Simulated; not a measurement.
A relaxed structure of Be. Space group P6₃/mmc (No. 194), hcp (Mg type). Calculation: PBEsol (plane waves to 420 eV, PAW, scalar-relativistic).

```xyz
2
Lattice="2.2568 0.0000 0.0000 -1.1284 1.9544 0.0000 0.0000 0.0000 3.5529" Properties=species:S:1:pos:R:3 pbc="T T T"
Be     0.0000     1.3029     0.8882
Be     1.1284     0.6515     2.6647
```

```json
{
 "volume_per_atom": "7.84 Å³",
 "band_gap": "no gap (metallic)",
 "Density of states at the Fermi level": "about 0.038 states/eV/atom (0.05 eV Fermi–Dirac broadening, 23×23×13 k-mesh)",
 "shortest_distances": "Be–Be 2.20 Å",
 "k-mesh": "23×23×13"
}
```

No spin polarisation in the result.

The run could not lose the symmetry of its start.

It was reached from a disturbed copy of a Im-3m (No. 229) cell (bcc (W type)), against which it lies -0.10 eV/atom.
